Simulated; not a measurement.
### Question
AlH3 in space group R-3c (No. 167; Al on 6b, H on 18e) is relaxed with DFT-PBEsol with PAW potentials. What lattice parameters of the conventional cell result?

### Answer
a = 4.344 Å, c = 11.773 Å.

### Question
Give the free coordinates with the occupied sites.

### Answer
In one choice of origin and axes:

| atom | site | symmetry | x | y | z |
|---|---|---|---|---|---|
| Al | 6b | -3. | 0.0000 | 0.0000 | 0.0000 |
| H | 18e | .2 | 0.3474 | 0.3474 | 0.7500 |

### Question
Is it a metal or does it have a gap at this level?

### Answer
A gap of 2.36 eV, indirect.

The workflow started from a Materials Project entry (that database holds measured and hypothetical structures alike); the Crystallography Open Database files this formula in space group No. 167, but the cells were not matched. Whether it is the stable phase at ambient conditions was not checked. Symmetry was held in the PBEsol relaxation; whether a distortion lowers the energy is not shown.

Potentials: the later of the program's two PAW sets.
